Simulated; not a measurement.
Mg:
```
CELL_PARAMETERS angstrom
      0.00000     4.12689     4.12689
      4.12689     0.00000     4.12689
      4.12689     4.12689     0.00000
ATOMIC_POSITIONS crystal
  Mg 0.75000 0.75000 0.75000
  Mg 0.50000 0.50000 0.50000
  Mg 0.12500 0.62500 0.12500
  Mg 0.12500 0.12500 0.12500
  Mg 0.62500 0.12500 0.12500
  Mg 0.12500 0.12500 0.62500
```

Relaxed with r²SCAN. Special points in fractions of this cell's reciprocal vectors: Γ (0.000, 0.000, 0.000); X (0.500, 0.000, 0.500); U (0.625, 0.250, 0.625); K (0.375, 0.375, 0.750); L (0.500, 0.500, 0.500); W (0.500, 0.250, 0.750).

### Question
List the band energies nearest the Fermi level at these points for DFT-r²SCAN with PAW potentials.

### Answer
In eV from the Fermi level; about four levels below and three above (degenerate sets whole), none deeper than 8.9 eV; points with the same levels are listed once.

| k | below | above |
|---|---|---|
| Γ | -0.13 -0.05 -0.05 -0.05 | 1.59 1.59 2.00 2.00 2.00 |
| X | -2.73 -2.73 -2.68 -2.68 | 3.34 3.34 3.53 3.53 |
| U | -4.43 -2.46 -2.40 -0.31 | 1.61 1.65 2.44 |
| L | -1.07 -1.07 -0.94 -0.94 -0.32 | 2.70 3.08 3.08 |
| W | -4.15 -4.15 -0.35 -0.35 | 0.48 0.48 3.82 3.82 |

Space group Fd-3m. The start of the workflow was typed in or built on a structure type; neither database checked (COD, Materials Project) lists it. It is not the phase usual at ambient conditions (space group No. 194). The r²SCAN relaxation kept the symmetry of its start; whether a distortion lowers the energy is not shown.

Potentials: the earlier of the program's two PAW sets. The files were generated under PBE; for other functionals the program regenerates the frozen cores, and for LDA and PBEsol the local potential too.
